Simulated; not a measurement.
A starting guess for SnTi4S8:

```yaml
crystal:
  lattice:
    - [6.84000, 0.00000, 0.00000]
    - [-3.42000, 5.92361, 0.00000]
    - [0.00000, 0.00000, 6.71216]
  atoms:
    - { symbol: S, position: [0.33333, 0.16667, 0.79155] }
    - { symbol: S, position: [0.33333, 0.66667, 0.79155] }
    - { symbol: S, position: [0.83333, 0.16667, 0.79155] }
    - { symbol: S, position: [0.83333, 0.66667, 0.79155] }
    - { symbol: Ti, position: [0.00000, 0.00000, 0.00000] }
    - { symbol: Ti, position: [0.00000, 0.50000, 0.00000] }
    - { symbol: Ti, position: [0.50000, 0.00000, 0.00000] }
    - { symbol: Ti, position: [0.50000, 0.50000, 0.00000] }
    - { symbol: S, position: [0.16667, 0.33333, 0.20845] }
    - { symbol: S, position: [0.16667, 0.83333, 0.20845] }
    - { symbol: S, position: [0.66667, 0.33333, 0.20845] }
    - { symbol: S, position: [0.66667, 0.83333, 0.20845] }
    - { symbol: Sn, position: [0.00000, 0.00000, 0.50000] }
```

Problem. What pressure and largest force component does the unnamed program at the r²SCAN+D4 level (PAW) find here?

Solution. 2.3 GPa and 0.41 eV/Å.

Problem. Cell and atoms are relaxed under the start's symmetry. What changes?

Solution. The volume grows by 3.2 % and the energy changes by -9 meV/atom; space group P-3m1. Structure at the end of this first relaxation, on a 6×6×5 k-mesh:
```yaml
crystal:
  lattice:
    - [6.82426, 0.00000, 0.00000]
    - [-3.41213, 5.90998, 0.00000]
    - [0.00000, 0.00000, 6.95721]
  atoms:
    - { symbol: S, position: [0.33421, 0.16711, 0.79248] }
    - { symbol: S, position: [0.33333, 0.66667, 0.79783] }
    - { symbol: S, position: [0.83289, 0.16711, 0.79248] }
    - { symbol: S, position: [0.83289, 0.66579, 0.79248] }
    - { symbol: Ti, position: [0.00000, 0.00000, 0.00000] }
    - { symbol: Ti, position: [0.00000, 0.50000, 0.00000] }
    - { symbol: Ti, position: [0.50000, 0.00000, 0.00000] }
    - { symbol: Ti, position: [0.50000, 0.50000, 0.00000] }
    - { symbol: S, position: [0.16711, 0.33421, 0.20752] }
    - { symbol: S, position: [0.16711, 0.83289, 0.20752] }
    - { symbol: S, position: [0.66667, 0.33333, 0.20217] }
    - { symbol: S, position: [0.66579, 0.83289, 0.20752] }
    - { symbol: Sn, position: [0.00000, 0.00000, 0.50000] }
```

A made-up cell: 1T-TiS2 intercalated with Sn, one Sn for four TiS2 cells; neither database checked (COD, Materials Project) lists it. Its standing as an ambient phase is unchecked. The cell was relaxed with r²SCAN+D4 under the symmetry of its start; its stability against distortions is not shown here. The run is not spin-polarised. Spin–orbit coupling is left out wherever it is not named.

Potentials: the later of the program's two PAW sets.
